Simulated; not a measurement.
A run. Input:

Input:
```yaml
crystal:
  lattice:
    - [0.0, 2.4821110859, 2.4821110859]
    - [2.4821110859, 0.0, 2.4821110859]
    - [2.4821110859, 2.4821110859, 0.0]
  atoms:
    - { symbol: Li, position: [0.0, 0.0, 0.0] }
    - { symbol: Cl, position: [0.5, 0.5, 0.5] }
kpoints:
  mp_grid: { grid: [10, 10, 10] }
hamiltonian:
  xc: lda
  pseudopotentials: { paw: { folder: ./paw }, kind: paw }
scf:
  occupations: { method: fixed }
elastic: { mode: relaxed_ion, stencil: two_point, amplitude: 0.005, f_tol: 0.0005 }
```

Output (shortened):

```
Pseudopotential: Li, paw, valence charge 3
Pseudopotential: Cl, paw, valence charge 7
Functional definition: SPW92
Crystal: 2 atoms, lattice volume = 30.584 Å³
Basis set: ecut = 420 eV, 609 PW (Γ)
Bands: 9, of which v1, the nominal top of the filled ones, is band 5 counted from 1 (4 counted from 0)
Symmetry: 48 space group operations
Space group: Fm-3m (ITA 225), of the structure as read, at distance tolerance 3.1e-5 Å
k-points: 47 of 1000
SCF iter   1: F=—  HF=-1249.512214 eV  |F-HF|=—  |Δ(HF+E_count)|=         —  Δρ=2.84e-2  dr2=1.94e-1  ethr=3.10e-3  ⟨swp⟩=4.5  Hψ=2676  notcnv=0  defer=78
preconditioner: auto → none
SCF iter   2: F=—  HF=-1249.482756 eV  |F-HF|=—  |Δ(HF+E_count)|=   2.95e-2  Δρ=1.31e-2  dr2=3.74e-2  ethr=1.94e-3  ⟨swp⟩=2.0  Hψ=902  notcnv=0  defer=82
SCF iter   3: F=—  HF=-1249.478693 eV  |F-HF|=—  |Δ(HF+E_count)|=   4.06e-3  Δρ=3.04e-3  dr2=2.83e-3  ethr=3.74e-4  ⟨swp⟩=3.0  Hψ=758  notcnv=0  defer=88
SCF iter   4: F=—  HF=-1249.477842 eV  |F-HF|=—  |Δ(HF+E_count)|=   8.50e-4  Δρ=3.04e-4  dr2=1.60e-5  ethr=2.83e-5  ⟨swp⟩=2.9  Hψ=711  notcnv=0  defer=90
SCF iter   5: F=—  HF=-1249.477858 eV  |F-HF|=—  |Δ(HF+E_count)|=   1.63e-5  Δρ=1.96e-5  dr2=1.14e-7  ethr=1.60e-7  ⟨swp⟩=2.4  Hψ=548  notcnv=0  defer=82
SCF iter   6: F=—  HF=-1249.477859 eV  |F-HF|=—  |Δ(HF+E_count)|=   5.24e-8  Δρ=1.68e-6  dr2=4.22e-10  ethr=1.14e-9  ⟨swp⟩=2.6  Hψ=628  notcnv=0
SCF iter   7: F=—  HF=-1249.477859 eV  |F-HF|=—  |Δ(HF+E_count)|=   1.41e-9  Δρ=1.46e-7  dr2=1.79e-12  ethr=4.22e-12  ⟨swp⟩=2.4  Hψ=648  notcnv=0
SCF iter   8: F=-1249.477859 eV  HF=-1249.477859 eV  |F-HF|=2.27e-13  |Δ(HF+E_count)|=  3.64e-12  Δρ=4.94e-9  dr2=3.85e-15  ethr=1.00e-12  ⟨swp⟩=7.0  Hψ=2277  notcnv=0
SCF 1 converged in 8 iterations: F = -1249.477859 eV  dr2 = 3.85e-15
Crystal: 2 atoms, lattice volume = 30.431 Å³
Symmetry: 16 space group operations
k-points: 102 of 1000
iter 1 solved again at ethr=1.13e-7 eV; its pass at ethr=3.10e-3 eV (dr2=1.13e-5 eV) is discarded
SCF iter   1: F=—  HF=-1249.477685 eV  |F-HF|=—  |Δ(HF+E_count)|=         —  Δρ=2.60e-4  dr2=2.11e-5  ethr=1.13e-7  ⟨swp⟩=3.0  Hψ=6938  notcnv=0  defer=201
preconditioner: auto → none
SCF iter   2: F=—  HF=-1249.477680 eV  |F-HF|=—  |Δ(HF+E_count)|=   5.68e-6  Δρ=1.14e-4  dr2=3.94e-6  ethr=1.13e-7  ⟨swp⟩=2.0  Hψ=1269  notcnv=0  defer=107
SCF iter   3: F=—  HF=-1249.477680 eV  |F-HF|=—  |Δ(HF+E_count)|=   4.47e-7  Δρ=1.21e-5  dr2=2.58e-8  ethr=3.59e-8  ⟨swp⟩=2.0  Hψ=1327  notcnv=0  defer=4
SCF iter   4: F=—  HF=-1249.477679 eV  |F-HF|=—  |Δ(HF+E_count)|=   7.34e-7  Δρ=3.80e-6  dr2=5.65e-9  ethr=2.35e-10  ⟨swp⟩=2.0  Hψ=1298  notcnv=0  defer=3
SCF iter   5: F=—  HF=-1249.477679 eV  |F-HF|=—  |Δ(HF+E_count)|=   1.99e-9  Δρ=3.37e-7  dr2=1.43e-11  ethr=5.16e-11  ⟨swp⟩=2.0  Hψ=1272  notcnv=0  defer=3
SCF iter   6: F=—  HF=-1249.477679 eV  |F-HF|=—  |Δ(HF+E_count)|=  9.09e-12  Δρ=6.10e-8  dr2=4.71e-13  ethr=1.30e-13 (applied; sched 1.00e-12)  ⟨swp⟩=2.6  Hψ=1445  notcnv=0  defer=3
SCF iter   7: F=-1249.477679 eV  HF=-1249.477679 eV  |F-HF|=0.00e0  |Δ(HF+E_count)|=  2.27e-13  Δρ=1.38e-9  dr2=3.40e-16  ethr=1.00e-12  ⟨swp⟩=4.0  Hψ=2674  notcnv=0
SCF 2 converged in 7 iterations: F = -1249.477679 eV  dr2 = 3.40e-16
Crystal: 2 atoms, lattice volume = 30.737 Å³
iter 1 solved again at ethr=2.80e-10 eV; its pass at ethr=3.10e-3 eV (dr2=2.80e-8 eV) is discarded
SCF iter   1: F=—  HF=-1249.477674 eV  |F-HF|=—  |Δ(HF+E_count)|=         —  Δρ=4.05e-5  dr2=2.67e-8  ethr=2.80e-10  ⟨swp⟩=2.6  Hψ=6537  notcnv=0  defer=107
preconditioner: auto → none
SCF iter   2: F=—  HF=-1249.477675 eV  |F-HF|=—  |Δ(HF+E_count)|=   3.97e-7  Δρ=2.01e-5  dr2=4.49e-9  ethr=2.67e-10  ⟨swp⟩=1.6  Hψ=1147  notcnv=0  defer=107
SCF iter   3: F=—  HF=-1249.477675 eV  |F-HF|=—  |Δ(HF+E_count)|=   1.30e-7  Δρ=3.44e-6  dr2=2.90e-10  ethr=4.49e-11  ⟨swp⟩=1.9  Hψ=1276  notcnv=0  defer=107
SCF iter   4: F=—  HF=-1249.477675 eV  |F-HF|=—  |Δ(HF+E_count)|=   3.60e-9  Δρ=6.88e-7  dr2=7.02e-12  ethr=2.90e-12  ⟨swp⟩=2.3  Hψ=1263  notcnv=0  defer=107
SCF iter   5: F=-1249.477675 eV  HF=-1249.477675 eV  |F-HF|=4.55e-13  |Δ(HF+E_count)|=  1.51e-10  Δρ=1.39e-8  dr2=8.55e-15  ethr=1.00e-12  ⟨swp⟩=3.4  Hψ=3672  notcnv=0
SCF 3 converged in 5 iterations: F = -1249.477675 eV  dr2 = 8.55e-15
Crystal: 2 atoms, lattice volume = 30.584 Å³
Symmetry: 8 space group operations
k-points: 171 of 1000
iter 1 solved again at ethr=7.95e-8 eV; its pass at ethr=3.10e-3 eV (dr2=7.95e-6 eV) is discarded
SCF iter   1: F=—  HF=-1249.477790 eV  |F-HF|=—  |Δ(HF+E_count)|=         —  Δρ=9.76e-5  dr2=7.03e-7  ethr=7.95e-8  ⟨swp⟩=3.0  Hψ=11550  notcnv=0  defer=340
preconditioner: auto → none
SCF iter   2: F=—  HF=-1249.477792 eV  |F-HF|=—  |Δ(HF+E_count)|=   1.22e-6  Δρ=4.91e-5  dr2=1.76e-7  ethr=7.03e-9  ⟨swp⟩=1.0  Hψ=1552  notcnv=0  defer=172
SCF iter   3: F=—  HF=-1249.477792 eV  |F-HF|=—  |Δ(HF+E_count)|=   2.65e-7  Δρ=1.94e-6  dr2=5.66e-10  ethr=1.76e-9  ⟨swp⟩=2.5  Hψ=2208  notcnv=0  defer=172
SCF iter   4: F=—  HF=-1249.477792 eV  |F-HF|=—  |Δ(HF+E_count)|=  6.50e-11  Δρ=5.99e-7  dr2=6.61e-11  ethr=5.66e-12  ⟨swp⟩=2.0  Hψ=2206  notcnv=0  defer=172
SCF iter   5: F=—  HF=-1249.477792 eV  |F-HF|=—  |Δ(HF+E_count)|=  2.86e-11  Δρ=7.47e-8  dr2=1.16e-12  ethr=6.61e-13 (applied; sched 1.00e-12)  ⟨swp⟩=2.5  Hψ=2221  notcnv=0  defer=172
SCF iter   6: F=-1249.477792 eV  HF=-1249.477792 eV  |F-HF|=0.00e0  |Δ(HF+E_count)|=  4.55e-13  Δρ=1.04e-8  dr2=1.04e-14  ethr=1.00e-12  ⟨swp⟩=5.0  Hψ=5011  notcnv=0
SCF 4 converged in 6 iterations: F = -1249.477792 eV  dr2 = 1.04e-14
Crystal: 2 atoms, lattice volume = 30.584 Å³
iter 1 solved again at ethr=2.49e-11 eV; its pass at ethr=3.10e-3 eV (dr2=2.49e-9 eV) is discarded
SCF iter   1: F=—  HF=-1249.477792 eV  |F-HF|=—  |Δ(HF+E_count)|=         —  Δρ=1.92e-5  dr2=2.55e-9  ethr=2.49e-11  ⟨swp⟩=2.8  Hψ=10984  notcnv=0  defer=180
preconditioner: auto → none
SCF iter   2: F=—  HF=-1249.477792 eV  |F-HF|=—  |Δ(HF+E_count)|=   9.22e-8  Δρ=9.62e-6  dr2=6.15e-10  ethr=2.49e-11  ⟨swp⟩=1.0  Hψ=1539  notcnv=0  defer=180
SCF iter   3: F=—  HF=-1249.477792 eV  |F-HF|=—  |Δ(HF+E_count)|=   3.07e-8  Δρ=3.66e-7  dr2=2.46e-11  ethr=6.15e-12  ⟨swp⟩=1.0  Hψ=1539  notcnv=0  defer=180
SCF iter   4: F=-1249.477792 eV  HF=-1249.477792 eV  |F-HF|=2.27e-13  |Δ(HF+E_count)|=  1.39e-11  Δρ=9.88e-9  dr2=1.84e-14  ethr=1.00e-12  ⟨swp⟩=4.0  Hψ=6639  notcnv=0
SCF 5 converged in 4 iterations: F = -1249.477792 eV  dr2 = 1.84e-14
SCF converged after 8 iterations
Free energy (F): -1249.477859 eV
Harris-Foulkes:  -1249.477859 eV  (|F-HF|=2.27e-13)
Internal energy: -1249.477859 eV  (E = F + TS)
E sigma→0 (E₀):  -1249.477859 eV
Fermi energy:    2.377276 eV
--- Per-component energies (eV) ---
  E_band       = -96.035038
  E_kinetic    = 170.561978
  E_local      = -306.914424  (includes V_loc(G=0)·N_el)
  E_nonlocal   = 13.574508
  E_hartree    = 88.185442
  E_xc         = -116.248271
  E_vxc        = -129.051373  (∫ρ·V_xc dr)
  E_paw        = -646.769559  (= ΣΔE_a)
  E_vpaw       = -20.576996  (= ΣTr[D̂ρ^β])
  E_aug_tail   = 0.000384  (compensation charges beyond the density's cutoff)
  E_ewald      = -452.058409
  E_core_change = 0.190492  (= ΣΔE_core)
  E_smearing   =  0.000000  (= −TS)
  E_closure    = 0.000000  (closes the sum)
  Σ components = -1249.477859   (vs F -1249.477859, Δ=0.00e0)
  [band-id]    e_kinetic+e_local+e_nonlocal+2·e_hartree+e_vxc+e_vpaw+e_augmentation_tail = -96.035039   (vs E_band -96.035038, Δ=-6.26e-7)
--- Forces (eV/Å), atoms counted from 1 ---
  atom   1  Li     0.00000000     0.00000000     0.00000000
  atom   2  Cl     0.00000000     0.00000000     0.00000000
  max |Σ_I F_I| component: 0.0 eV/Å
--- Stress (GPa, compression-positive) ---
       -0.005666       0.000000       0.000000
        0.000000      -0.005666       0.000000
        0.000000       0.000000      -0.005666
  P = ⅓ Tr σ = -0.0057 GPa (-0.057 kbar)
--- Band table (eV; the first three rows and the last of 47) ---
  k-point 0: bands = ["-39.9371", "-11.3508", "2.3730", "2.3730", "2.3730", "8.9727", "14.0090", "14.0090", "14.0090"]
  k-point 1: bands = ["-39.9366", "-11.2899", "1.9573", "2.3404", "2.3404", "9.2997", "13.4605", "14.0456", "14.0456"]
  k-point 2: bands = ["-39.9353", "-11.1231", "1.0225", "2.2588", "2.2588", "9.6732", "13.1627", "13.3074", "13.3074"]
  k-point 46: bands = ["-39.9300", "-10.3024", "-0.5054", "0.1313", "1.1007", "11.4423", "12.0121", "13.0899", "13.5574"]
--- Elastic constants: 2 strain directions × 2 members + reference (group order 48) ---
  dense FFT box of the reference and of every strained cell: 24×24×24
  strains applied: 11, 23; error gains: componentwise 1.00 (the most a stress slope's error grows in a printed constant), spectral 1.73 (1 for all six strains …
  C = ∂σ_k/∂η_j (tension-positive GPa; Voigt order 11 22 33 23 13 12):
        76.211     23.182     23.182      0.000      0.000      0.000
        23.182     76.211     23.182      0.000      0.000      0.000
        23.182     23.182     76.211      0.000      0.000      0.000
         0.000      0.000      0.000     28.220      0.000      0.000
         0.000      0.000      0.000      0.000     28.220      0.000
         0.000      0.000      0.000      0.000      0.000     28.220
  reference stress σ⁰ (GPa):      0.006      0.006      0.006      0.000      0.000      0.000
  C* (energy form; C + prestress term) asymmetry max|C*_kj − C*_jk| = 7.105e-15 GPa — a small one proves nothing (zero by symmetry where the batch's group is …
  moduli (Voigt/Reuss/Hill, GPa): K = 40.86/40.86/40.86   G = 27.54/27.51/27.52   E = 67.43   ν = 0.225
  mechanically stable: yes (min eigenvalue of sym C = 28.22 GPa)
  where every solve meets its electron count the energy-path curvature estimates C_jj along a normal strain and C_jj − ¼(σ⁰_aa + σ⁰_bb) along a shear (ab), of …
  strain η (Voigt 11):  stress-route row diagonal C_11 = 76.21 GPa, energy-path curvature d²(F+E_count+ΔE)/dδ²/Ω₀ = 76.20 GPa
         δ    σ_11 (GPa)             F (eV)   n_scf  n_hpsi   n_pw
    -5.000e-3      -0.3871       -1249.4776794       7   17597    610   relax 0 steps, max|allowed force component| 0.0 eV/Å
     5.000e-3       0.3750       -1249.4776749       5   15273    612   relax 0 steps, max|allowed force component| 0.0 eV/Å
  strain η (Voigt 23):  stress-route row diagonal C_44 = 28.22 GPa, energy-path curvature d²(F+E_count+ΔE)/dδ²/Ω₀ = 28.22 GPa
         δ    σ_23 (GPa)             F (eV)   n_scf  n_hpsi   n_pw
    -5.000e-3      -0.1411       -1249.4777918       6   27076    610   relax 0 steps, max|allowed force component| 0.0 eV/Å
     5.000e-3       0.1411       -1249.4777918       4   23025    610   relax 0 steps, max|allowed force component| 0.0 eV/Å
```

Cost: roughly 15 core-seconds on shared cores.

The cell was relaxed with LDA under the symmetry of its start.

Potentials: the earlier of the program's two PAW sets. The files were generated under PBE; for other functionals the program regenerates the frozen cores, and for LDA and PBEsol the local potential too.

The program is a plane-wave DFT code.
